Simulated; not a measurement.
GaAs:
```
GaAs
1.0
    0.00000     2.82963     2.82963
    2.82963     0.00000     2.82963
    2.82963     2.82963     0.00000
Ga As
1 1
Direct
  0.00000   0.00000   0.00000
  0.75000   0.75000   0.75000
```

Tensor components refer to the Cartesian frame of this cell.

Question: Give the proper piezoelectric stress tensor with relaxed ions from the unnamed program at the PBEsol level (PAW).

Answer: In C/m², rows x, y, z, Voigt columns; mesh uncertainty up to 0.01.
```
0.00  0.00  0.00  0.25  0.00  0.00
0.00  0.00  0.00  0.00  0.25  0.00
0.00  0.00  0.00  0.00  0.00  0.25
```

The elastic tensor of the same run (GPa):

```
 110  49.2  49.2   0.0   0.0   0.0
49.2   110  49.2   0.0   0.0   0.0
49.2  49.2   110   0.0   0.0   0.0
 0.0   0.0   0.0  55.0   0.0   0.0
 0.0   0.0   0.0   0.0  55.0   0.0
 0.0   0.0   0.0   0.0   0.0  55.0
```

Question: Convert to strain constants d = e·S.

Answer: In pC/N:
```
0.0  0.0  0.0  4.6  0.0  0.0
0.0  0.0  0.0  0.0  4.6  0.0
0.0  0.0  0.0  0.0  0.0  4.6
```

Space group F-43m (zinc blende). The cell was relaxed with PBEsol under the symmetry of its start.

Potentials: the earlier of the program's two PAW sets. The files were generated under PBE; for other functionals the program regenerates the frozen cores, and for LDA and PBEsol the local potential too.
